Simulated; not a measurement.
**Ni3Ag6Te: settings compared**

The input file (plane waves):

```yaml
crystal:
  lattice:
    - [3.062935, 5.305154, 0.0]
    - [-3.062935, 5.305154, 0.0]
    - [-3.062935, 1.768381, 5.502694]
  atoms:
    - { symbol: Te, position: [0.70847, 0.58306, 0.12551] }
    - { symbol: Ni, position: [0.50655, 0.9869, 0.51975] }
    - { symbol: Ni, position: [0.2144, 0.5712, 0.6432] }
    - { symbol: Ni, position: [0.01272, 0.97456, 0.03806] }
    - { symbol: Ag, position: [0.9143, 0.4711, 0.8535] }
    - { symbol: Ag, position: [0.6146, 0.0608, 0.8535] }
    - { symbol: Ag, position: [0.3246, 0.7611, 0.8535] }
    - { symbol: Ag, position: [0.4383, 0.7511, 0.3359] }
    - { symbol: Ag, position: [0.8106, 0.1024, 0.3359] }
    - { symbol: Ag, position: [0.087, 0.4747, 0.3359] }
  symmetry: { tolerance: 0.0003 }
kpoints:
  mp_grid: { grid: [4, 4, 4], shift: [0, 0, 0] }
magnetization:
  spin_polarized: false
scf:
  occupations: { method: fermi_dirac }
hamiltonian:
  pseudopotentials: { kind: paw }
  xc: r2scan
basis:
  ecutwfc: 500
output:
  forces: true
  stress: true
  eigenvalues: true
```

Launch command:

```bash
dft run input.yaml --threads 1 --pin off --max-ram 2560MiB --backend cpu --events-out ev --progress --plain --runs-dir out
```

Origin of the cell: a known structure type with other elements, at an estimated volume, so it need not be a known compound.

The smearing width isn't typed, so it takes its default of 0.1 eV.

Output of this run (shortened):

```
SCF iter   1: F=—  HF=-70142.309172 eV  Δρ=4.30e-2  dr2=2.79e0  dr2_τ=2.42e-1  defer=32
SCF iter   2: F=—  HF=-70142.670143 eV  Δρ=5.64e-2  dr2=3.97e0  dr2_τ=2.42e-2  defer=110
SCF iter   3: F=—  HF=-70142.369078 eV  Δρ=5.77e-3  dr2=6.60e-2  dr2_τ=2.98e-3  defer=110
SCF iter   4: F=—  HF=-70142.374559 eV  Δρ=7.05e-3  dr2=8.07e-2  dr2_τ=7.13e-4  defer=108
SCF iter   5: F=—  HF=-70142.373467 eV  Δρ=4.85e-3  dr2=3.55e-2  dr2_τ=1.60e-4  defer=108
SCF iter   6: F=—  HF=-70142.371766 eV  Δρ=9.68e-4  dr2=1.58e-3  dr2_τ=1.07e-5  defer=108
SCF iter   7: F=—  HF=-70142.371742 eV  Δρ=2.66e-4  dr2=1.30e-4  dr2_τ=1.67e-6  defer=108
SCF iter   8: F=—  HF=-70142.371764 eV  Δρ=3.69e-5  dr2=1.76e-6  dr2_τ=1.77e-7  defer=108
SCF iter   9: F=—  HF=-70142.371723 eV  Δρ=6.10e-5  dr2=5.92e-6  dr2_τ=3.85e-8  defer=108
SCF iter  10: F=—  HF=-70142.371723 eV  Δρ=1.80e-5  dr2=5.72e-7  dr2_τ=4.31e-9  defer=108
SCF iter  11: F=-70142.371723 eV  HF=-70142.371723 eV  Δρ=4.10e-6  dr2=2.20e-8  dr2_τ=4.44e-10
SCF 1 converged in 11 iterations: F = -70142.371723 eV  dr2 = 2.20e-8
SCF converged after 11 iterations
Free energy (F): -70142.371723 eV
Harris-Foulkes:  -70142.371723 eV  (|F-HF|=1.35e-8)
Internal energy: -70142.154653 eV  (E = F + TS)
E sigma→0 (E₀):  -70142.263188 eV
Entropy (-TS):   -0.217070 eV (-21.707 meV/atom)
Fermi energy:    14.753560 eV
--- Per-component energies (eV) ---
  E_band       = -3146.941130
  E_kinetic    = 4227.961354
  E_local      = -29717.189581  (includes V_loc(G=0)·N_el)
  E_nonlocal   = 2130.534760
  E_hartree    = 13401.206319
  E_xc         = -1424.396563
  E_vxc        = -2044.583184  (∫ρ·V_xc dr)
  E_paw        = -33183.836993  (= ΣΔE_a)
  E_vpaw       = -4693.527184  (= ΣTr[D̂ρ^β])
  E_aug_tail   = 0.001037  (compensation charges beyond the density's cutoff)
  E_vtau       = 147.440312  (kinetic-family band-sum trace: ∫τ·v_τ [+ j·A + Jᵃ·Aᵃ] dr)
  E_ewald      = -25572.763771
  E_core_change = -3.671215  (= ΣΔE_core)
  E_smearing   = -0.217070  (= −TS)
  Σ components = -70142.371723   (vs F -70142.371723, Δ=0.00e0)
--- Forces (eV/Å), atoms counted from 1 ---
  atom   1  Te     0.000000    -0.000000     0.841455
[… 4 lines left out …]
  atom   6  Ag    -1.764711     2.412397    -2.883363
  atom   7  Ag    -1.206841    -2.734481    -2.883365
  atom   8  Ag    -3.794455    -0.561420     2.500284
  atom   9  Ag     2.383431    -3.005385     2.500283
  atom  10  Ag     1.411024     3.566803     2.500286
  max |Σ_I F_I| component: 7.82e-6 eV/Å
--- Stress (GPa, compression-positive) ---
       21.965768      -0.000001      -0.000000
        0.000001      21.965768       0.000001
        0.000000       0.000001      20.009644
  P = ⅓ Tr σ = 21.3137 GPa (213.137 kbar)
```

The same input was run again with these changes:

1. `scf.mixing.preconditioner` default → local_kerker; `scf.initial_density.chi_scale` default → 0.0; `basis.ecutwfc` 500 → "22.0 Ry"
2. `accuracy` default → low; `hamiltonian.pseudopotentials` { kind: paw } → { kind: paw, source: jth }
3. `crystal.symmetry` { tolerance: 0.0003 } → { detect: false }; `kpoints.mp_grid.grid` [4, 4, 4] → [2, 2, 2]; `basis.xc_grid` default → 2
4. `crystal.atoms` misspelt as ATOMS; `scf.max_iter` default → 60

```
 run            end  SCF iterations  P (GPa)  max force component (eV/Å)  moment (μB)  ΔE(σ→0) (meV/atom)
base      converged              11    21.31                       3.794            –                   0
   1      converged              16    21.70                       3.757            –              157.17
   2      converged              19    23.85                       4.269            –                   –
   3      converged              12    20.79                       3.804            –              -15.28
   4  input refused               0        –                           –            –                   –
```

Energies are compared only where functional, datasets, charge and starting cell are the same.

Not properties of the system: run 1 (too coarse or loose: `basis.ecutwfc` = "22.0 Ry"), run 2 (too coarse or loose: `accuracy` = low), run 3 (too coarse or loose: `kpoints.mp_grid.grid` = [2, 2, 2]).

Caveats of the base run: no spin polarisation, so a magnetic state may lie lower; no spin-orbit coupling, though heavy elements are present; the k mesh is coarse if the cell is a metal.

Run 1: the cutoff lies below the datasets' advice.
Run 2: the cutoff lies below the datasets' advice.

The base run ran for 60 s on 1 thread of Arm Neoverse V2 (shared host), peak memory 0.9 GiB, from the program's own first density.
